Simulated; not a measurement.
**Question.** Name crystals whose computed values (the unnamed program at the LDA level (PAW)) fall in these windows: Θ_D (K) 170 to 230; B₀ by P(V) fit (GPa) 40 to 54; G_Hill (GPa) 18 to 26.

**Answer.** 

```csv
crystal,Θ_D (K),B₀ by P(V) fit (GPa),G_Hill (GPa)
"InSb, zinc blende",200,46.4,22.1
"Sn, diamond",203,44.6,22.7
```
Others may fit too.

Not the usual ambient phase: Sn, diamond. All cells were relaxed under the symmetry of their starts (and spin orders); stability against distortions was not tested throughout. Scalar-relativistic: spin–orbit coupling is off unless named, which matters more the heavier the elements.

Potentials: the earlier of the program's two PAW sets. The files were generated under PBE; for other functionals the program regenerates the frozen cores, and for LDA and PBEsol the local potential too.
